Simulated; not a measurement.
HfC:
```xyz
2
Lattice="0.0000 2.3034 2.3034 2.3034 0.0000 2.3034 2.3034 2.3034 0.0000" Properties=species:S:1:pos:R:3 pbc="T T T"
Hf     0.0000     0.0000     0.0000
C      2.3034     2.3034     2.3034
```

Relaxed with PBEsol.

Q: Decompose the optical modes at the zone centre into irreducible representations, and say which are infrared and Raman allowed.

A: Point group m-3m: Γ_opt = T1u. Infrared: T1u. Raman: none.

Q: Assign frequencies (DFPT, PBEsol (plane waves, PAW)).

A: T1u 455 cm⁻¹.

Space group Fm-3m (rock salt). The PBEsol relaxation kept the symmetry of its start. The run is not spin-polarised. As this level gives no gap, phonon frequencies hold no LO–TO term and depend on the k-mesh and smearing (Fermi–Dirac, 0.1 eV here). Scalar-relativistic: spin–orbit coupling is off unless named, which matters more the heavier the elements.

Potentials: the earlier of the program's two PAW sets. The files were generated under PBE; for other functionals the program regenerates the frozen cores, and for LDA and PBEsol the local potential too.
